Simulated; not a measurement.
SnSe2 (CdI2 type), relaxed with PBE (plane waves, PAW): a = b = 3.8721 Å, c = 7.0085 Å, α = β = 90.00°, γ = 120.00°.

```
Quantity        Value
--------------  -----
gap (eV)         0.69
ΔH_f (eV/atom)  -0.34
```

Question: The same phase is relaxed and computed with r²SCAN in the same code. What are the cell and these values now?

Answer: a = 3.8409 Å, b = 3.8409 Å, c = 6.5267 Å, α = 90.00°, β = 90.00°, γ = 120.00°.

gap (eV): 1.00
ΔH_f (eV/atom): -0.43

Relaxed far from the usual cell of the phase: SnSe2, CdI2 type with PBE. Weakly bound layers, chains or molecules computed without a dispersion correction, so cells and soft constants are ill determined: SnSe2, CdI2 type with PBE; SnSe2, CdI2 type with r²SCAN. All cells were relaxed under the symmetry of their starts (and spin orders); stability against distortions was not tested throughout. Scalar-relativistic: spin–orbit coupling is off unless named, which matters more the heavier the elements.

Potentials: the earlier of the program's two PAW sets. The files were generated under PBE; for other functionals the program regenerates the frozen cores, and for LDA and PBEsol the local potential too.

The program is a plane-wave DFT code.

Formation energies count from the lowest solids of the elements computed at the same level, not from gases.
